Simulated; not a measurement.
Ta2O5:
```
Ta2O5
1.0
    3.83623     0.00000     0.00000
    0.00000    13.00339     0.00000
    0.00000     0.00000     3.87636
Ta O
4 10
Direct
  0.00000   0.14592   0.03003
  0.00000   0.85408   0.03003
  0.50000   0.35408   0.96997
  0.50000   0.64592   0.96997
  0.50000   0.18512   0.00275
  0.50000   0.81488   0.00275
  0.00000   0.31488   0.99725
  0.00000   0.68512   0.99725
  0.00000   0.85075   0.50955
  0.00000   0.14925   0.50955
  0.50000   0.64925   0.49045
  0.50000   0.35075   0.49045
  0.50000   0.50000   0.99373
  0.00000   0.00000   0.00627
```

Relaxed with r²SCAN.

Question: Give charges and volumes of the independent atoms from Bader basins, the unnamed program at the r²SCAN level (PAW).

Answer: 

```
atom  Bader charge (e)  Bader volume (Å³)
----  ----------------  -----------------
Ta1              +3.07                9.3
O5               -1.28               13.4
O9               -1.19               15.5
O13              -1.20               17.7
```

Space group Pmmn. The first step of the workflow began from a Materials Project structure, measured or hypothetical; the Crystallography Open Database copy checked does not list it. COD files the formula under space group No. 49, so this cell is another polymorph or a model. Whether it is the stable phase at ambient conditions was not checked. The r²SCAN relaxation kept the symmetry of its start; its stability against distortions is not shown here. The run is not spin-polarised. Spin–orbit coupling is left out wherever it is not named.

Potentials: the later of the program's two PAW sets.
